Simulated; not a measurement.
BaGaHO2:
```
CELL_PARAMETERS angstrom
      3.97577     0.00000     0.00000
      0.00000     3.97577     0.00000
      0.00000     0.00000     3.84706
ATOMIC_POSITIONS crystal
  Ba 0.50000 0.50000 0.50000
  Ga 0.00000 0.00000 0.00000
  O  0.50000 0.00000 0.00000
  O  0.00000 0.50000 0.00000
  H  0.00000 0.00000 0.50000
```

Relaxed with PBEsol. Special points in fractions of this cell's reciprocal vectors: Γ (0.000, 0.000, 0.000); X (0.000, 0.500, 0.000); M (0.500, 0.500, 0.000); Z (0.000, 0.000, 0.500); R (0.000, 0.500, 0.500); A (0.500, 0.500, 0.500).

**Question.** List the band energies nearest the valence-band maximum at these points for PBEsol (plane waves, PAW).

**Answer.** In eV from the valence-band maximum; about four levels below and three above (degenerate sets whole), none deeper than 8.9 eV; points with the same levels are listed once.

| k | below | above |
|---|---|---|
| Γ | -1.67 -1.23 -0.58 -0.58 | 4.14 4.81 6.59 |
| X | -2.06 -1.09 -0.96 -0.43 | 3.68 5.57 5.71 |
| M | -2.01 -2.01 -0.75 -0.58 -0.08 | 4.04 7.38 7.38 |
| Z | -2.24 -1.11 -1.11 -0.13 | 0.35 7.25 8.09 |
| R | -2.38 -2.02 -0.82 -0.49 | 4.36 4.95 6.26 |
| A | -0.84 -0.84 -0.55 0.00 | 6.12 6.12 6.42 |

Space group P4/mmm. The start of the workflow was typed in or built on a structure type; neither database checked (COD, Materials Project) lists it. Its standing as an ambient phase is unchecked. Symmetry was held in the PBEsol relaxation; phonons show weakly imaginary modes. Spin–orbit coupling is left out wherever it is not named.

Potentials: the earlier of the program's two PAW sets. The files were generated under PBE; for other functionals the program regenerates the frozen cores, and for LDA and PBEsol the local potential too.
